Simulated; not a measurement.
ZnGaNO: computed property card

ZnGaNO:
```
ZnGaNO
1.0
    3.24159     0.00000     0.00000
   -1.62080     2.80730     0.00000
    0.00000     0.00000     5.26006
Ga N Zn O
1 1 1 1
Direct
  0.33333   0.66667   0.02199
  0.33333   0.66667   0.37314
  0.66667   0.33333   0.47199
  0.66667   0.33333   0.88602
```

Space group P3m1 (No. 156); conventional cell a = b = 3.2416 Å, c = 5.2601 Å, α = β = 90.00°, γ = 120.00°.

Method: PBEsol (plane waves, PAW). The cell and atoms are relaxed at this level. Other levels are named where they apply.

Cell and energy:

* **Volume per atom**: 11.97 Å³
* **Density**: 5.73 g/cm³
* **Formation energy from the elements (no fitted shifts)**: -0.76 eV/atom

Electronic structure:

- Electronic character = metallic (no gap)
- Density of states at the Fermi level = 0.19 states/eV per atom (mean over ±0.08 eV)
- Gap with spin–orbit coupling = none (metallic)

Mechanics:

- Bulk modulus (Birch–Murnaghan fit) = 125 GPa
- Pressure derivative B′ = 6.9

Phonons:

Highest zone-centre frequency: 657 cm⁻¹
Zone-centre stability: no imaginary mode at Γ

The start of the workflow was typed in or built on a structure type; the Crystallography Open Database copy checked does not list it. Its standing as an ambient phase is unchecked. The PBEsol relaxation kept the symmetry of its start. As this level gives no gap, phonon frequencies hold no LO–TO term and depend on the k-mesh and smearing (Fermi–Dirac, 0.1 eV here). The references are the lowest solids computed at this level, not always the standard phases (solids in place of the gases). Scalar-relativistic: spin–orbit coupling is off unless named, which matters more the heavier the elements.

Potentials: the later of the program's two PAW sets.
